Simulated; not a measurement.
Structures of V2S5: which is lowest?

Plane-wave DFT with scalar-relativistic PAW potentials, cutoff 420 eV, Γ-centred meshes chosen by cell and gap, Gaussian smearing with energies taken to zero width. Every cell was relaxed (cell and atoms) in a run of its own, within the symmetry of its start. Functional: PBEsol.

Relaxed structures (starts from databases or built by putting these elements on another compound's sites):
A. C2/m, 7 atoms in the computed cell, a = 14.519 Å, b = 4.469 Å, c = 4.512 Å, β = 99.4°; sites (symmetry × multiplicity) V m × 4, S 2/m × 2 + m × 4 + m × 4; start: built
B. Cmmm, 7 atoms in the computed cell, a = 4.550 Å, b = 14.529 Å, c = 4.456 Å; sites (symmetry × multiplicity) V m2m × 4, S m2m × 4 + m2m × 4 + mmm × 2; start: built

Problem. Rank them by energy. Could pressure change the order?

Solution.
| structure | group | E − E(lowest) (meV/atom) | V (Å³/atom) | gap on mesh (eV) |
| --- | --- | --- | --- | --- |
| A | C2/m | 0.0 | 20.63 | 0.00 |
| B | Cmmm | 26.1 | 21.04 | 0.00 |

A is lowest, 26 meV/atom under B. The lowest is also the densest of these, so pressure wouldn't bring one of the others in at first order. Other structures may lie lower than all of these, and vibrations aren't counted.

Magnetic cells started from one order each; another order can shift an energy by tens of meV per atom.

Time and hardware: of two timed runs behind this (PBEsol cell relaxation; inputs of 7 atoms), the shorter took 98 s of wall time and the longer 8.5 min, on 2 threads of AMD EPYC 9R45 (Zen 5) or virtual AMD Turin (Zen 5). Launch command: `dft run input.yaml --threads 2 --pin off --max-ram 5120MiB --backend cpu --events-out ev --progress --plain --runs-dir out`. The hosts were shared, so the times are rough. The program was a development build.
